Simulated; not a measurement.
**How much do the gradients of SiO2 with Nb replacing Si depend on the method?**

Cell: a supercell of SiO2 (quartz type, P3_121) built from a COD entry, with the ions relaxed around the defect (PBE).

```
Nb Si O
1.0
    -7.37370    4.25721    5.40910
     7.37370   -4.25721    5.40910
     2.45790    4.25721   -5.40910
Nb Si O
1 11 24
Direct
  0.16701 0.44803 0.27906
  0.67396 0.94252 0.27841
  0.66069 0.43068 0.75819
  0.15862 0.92209 0.75955
  0.57757 0.32069 0.25069
  0.09959 0.81849 0.26116
  0.11077 0.33187 0.75967
  0.63145 0.86998 0.79867
  0.22680 0.21257 0.44526
  0.72476 0.72679 0.45869
  0.73088 0.24845 0.98249
  0.23727 0.72830 0.96797
  0.63059 0.50097 0.25986
  0.16520 0.00167 0.27347
  0.16512 0.51305 0.76672
  0.71559 0.06503 0.83323
  0.46621 0.40119 0.64512
  0.96244 0.88755 0.63864
  0.96697 0.45088 0.23125
  0.47821 0.91070 0.17244
  0.69900 0.40601 0.55586
  0.20319 0.90078 0.56319
  0.23692 0.42110 0.06737
  0.71921 0.92556 0.08381
  0.10203 0.22296 0.23673
  0.62652 0.76602 0.27601
  0.61703 0.25845 0.76538
  0.12581 0.75917 0.78268
  0.68715 0.75882 0.66351
  0.17370 0.22893 0.63124
  0.17485 0.72518 0.14332
  0.63807 0.21790 0.11514
  0.39120 0.72477 0.59570
  0.87085 0.16535 0.58042
  0.85714 0.65161 0.05945
  0.33872 0.14698 0.05966
```

Atom numbers follow the list; atoms alike are taken as one site, whose name carries the number of the first.

First run. The numbers come from a DFT calculation (PBE, plane waves and PAW, scalar-relativistic, collinear spin, 420 eV cutoff, Γ-centred 3×3×4 k-points, Fermi–Dirac smearing 0.01 eV). Start moments as typed (μB): 1 on each Nb, none on the rest.

| site | atom | V_zz (10²¹ V/m²) | η | m (μB) |
| --- | --- | --- | --- | --- |
| Nb | 1 | -5.37 | 0.86 | 0.37 |
| Si2 | 2 | -0.89 | 0.95 | 0.00 |
| Si4 | 4 | -0.53 | 0.22 | 0.00 |
| Si8 | 8 | -0.47 | 0.62 | 0.00 |
| Si9 | 9 | -0.94 | 0.05 | 0.00 |
| O13 | 13 | 9.37 | 0.27 | 0.00 |
| O18 | 18 | 9.22 | 0.25 | 0.00 |
| O21 | 21 | 8.99 | 0.31 | 0.00 |
| O22 | 22 | 9.85 | 0.21 | 0.00 |
| O23 | 23 | 4.98 | 0.33 | 0.01 |
| O25 | 25 | 5.00 | 0.20 | 0.01 |
| O26 | 26 | 9.44 | 0.25 | 0.00 |
| O30 | 30 | 8.92 | 0.34 | 0.00 |
| O36 | 36 | 8.85 | 0.31 | 0.00 |

Second run. The same atoms and settings, except that the functional is r2SCAN and the cutoff is 500 eV.

Q: Given the first result, estimate the second.

A: 

| site | atom | V_zz | η | change of V_zz | m (μB) |
| --- | --- | --- | --- | --- | --- |
| Nb | 1 | -5.76 | 0.91 | -0.39 | 0.38 |
| Si2 | 2 | -0.89 | 0.88 | 0.00 | 0.00 |
| Si4 | 4 | -0.51 | 0.26 | +0.02 | 0.00 |
| Si8 | 8 | -0.45 | 0.71 | +0.02 | 0.00 |
| Si9 | 9 | -0.94 | 0.05 | 0.00 | 0.00 |
| O13 | 13 | 9.23 | 0.27 | -0.14 | 0.00 |
| O18 | 18 | 9.08 | 0.25 | -0.14 | 0.00 |
| O21 | 21 | 8.86 | 0.31 | -0.13 | 0.00 |
| O22 | 22 | 9.76 | 0.21 | -0.09 | 0.00 |
| O23 | 23 | 4.92 | 0.34 | -0.06 | 0.01 |
| O25 | 25 | 4.93 | 0.20 | -0.07 | 0.01 |
| O26 | 26 | 9.31 | 0.25 | -0.13 | 0.00 |
| O30 | 30 | 8.80 | 0.34 | -0.12 | 0.00 |
| O36 | 36 | 8.74 | 0.31 | -0.11 | 0.00 |

The largest change of V_zz is on Nb, from -5.37 to -5.76. In per cent, |V_zz| changes by +7 on Nb, -5 to 0 on Si, -2 to -1 on O (all sites that start above 0.5). The table leaves out 22 of the 36 sites, with |V_zz| up to 9.66; their tensors move by 0.14 at most along any direction. The statements above cover all sites.

The defect repeats with the cell of 36 atoms, so it feels its images: sites between two images don't show the values beside a lone defect, and zeros or small values of η there can come from the images' arrangement. O and Si carry a gradient in the pure host already, so the values there aren't the defect's effect alone. The run lost most of its start moments on Nb; a state with other moments may lie lower.
For the first run: The centre was started off its lattice site, so that it could distort. Without spin–orbit coupling (the program notes it for Nb) the gradients can shift by some per cent, and by up to a factor of two, as the program warns. With a gap of 1.0 eV on this mesh, small gradients can still move by 0.1 × 10²¹ V/m² or more as the k-mesh gets denser.
For the second run: The program didn't check the stability of this electronic state in full, so a lower one may lie near. Without spin–orbit coupling (the program notes it for Nb) the gradients can shift by some per cent, and by up to a factor of two, as the program warns.

Of two timed runs behind this (inputs of 36 atoms), the shorter took 1.7 min of wall time and the longer 22 min, on 4 threads of AMD EPYC 9R45 (Zen 5) or Arm Neoverse V1. Launch command: `dft run input.yaml --threads 4 --pin off --max-ram 10240MiB --backend cpu --events-out ev --progress --plain --runs-dir out`. The machines were shared, so the times are rough. The program was a development build.
